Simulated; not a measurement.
HgF₂ (fluorite, Fm-3m) under volume change, PBE (plane waves, PAW), scaled uniformly.

```
V (Å³/atom)  E − E(relaxed) (meV/atom)  P (GPa)  gap on the k-mesh (eV)
-----------  -------------------------  -------  ----------------------
13.635                            39.3    10.26                    0.94
14.085                            16.4     6.21                    0.94
14.534                             3.8     2.83                    0.94
14.984                             0.0     0.00                    0.93
15.433                             3.3    -2.35                    0.93
15.883                            12.9    -4.32                    0.89
16.332                            27.3    -5.95                    0.84
```

Problem. What does a third-order Birch–Murnaghan fit give for V₀, B₀ and B′?

Solution. V₀ = 14.98 Å³/atom, B₀ = 85.8 GPa, B′ = 5.0.

The workflow started from an entry of the Crystallography Open Database (COD). Its standing as an ambient phase is unchecked. Symmetry was held in the PBE relaxation; its stability against distortions is not shown here. Scalar-relativistic: spin–orbit coupling is off unless named, which matters more the heavier the elements.

Potentials: the later of the program's two PAW sets.
